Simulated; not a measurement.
GaAgSe$_{2}$ (chalcopyrite, space group No. 122) at seven volumes, plane-wave PAW PBEsol, shape and atoms relaxed at each. One row is withheld.

```
V (Å³/atom)  P (GPa)
-----------  -------
22.105          7.08
22.834          4.32
23.562          1.98
24.291          0.00
25.020         -1.66
25.749         -3.05
26.477             ?
```

### Question
Fit the shown pressures and predict the withheld one.

### Answer
Third-order Birch–Murnaghan: P = (3/2)B₀(x^(7/2) − x^(5/2))[1 + (3/4)(B′ − 4)(x − 1)] with x = (V₀/V)^(2/3). Least squares on the six rows gives V₀ = 24.294 Å³/atom, B₀ = 60.16 GPa, B′ = 4.66. At V = 26.477, x = 0.9442 and P = -4.24 GPa. The run itself gave -4.21 GPa.

Space group I-42d (chalcopyrite). The PBEsol relaxation kept the symmetry of its start. No spin polarisation was allowed.

Potentials: the later of the program's two PAW sets.
